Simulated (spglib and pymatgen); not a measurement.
Ba(ZnAs)2 in I4/mmm

```cif
data_As4Ba2Zn4
_chemical_formula_sum 'Ba2 Zn4 As4'
_space_group_name_H-M_alt 'I4/mmm'
_space_group_IT_number 139
_space_group_name_Hall '-I 4 2'
_cell_length_a 4.10757
_cell_length_b 4.10757
_cell_length_c 13.62195
_cell_angle_alpha 90.000
_cell_angle_beta 90.000
_cell_angle_gamma 90.000
loop_
_atom_site_label
_atom_site_type_symbol
_atom_site_symmetry_multiplicity
_atom_site_Wyckoff_symbol
_atom_site_fract_x
_atom_site_fract_y
_atom_site_fract_z
_atom_site_occupancy
Ba1 Ba 2 a 0.00000 0.00000 0.00000 1
Zn1 Zn 4 d 0.00000 0.50000 0.25000 1
As1 As 4 e 0.00000 0.00000 0.36139 1
```

### Question
What layers does a cut along (110) meet, and what is the surface unit cell?

### Answer
Surface mesh 5.809 Å × 7.404 Å, angle 113.1°, area 39.56 Å². The stacking repeats (up to a lateral shift) every 2.904 Å. Layers (atoms within 0.1 Å grouped), per mesh:

```tsv
layer	height (Å)	atoms	gap to next (Å)
1	0.00	Zn2	1.45
2	1.45	As2 Ba	1.45
```

Structure: Materials Project mp-570198, relaxed with DFT. Analysis: spglib and pymatgen, 0.01 Å.
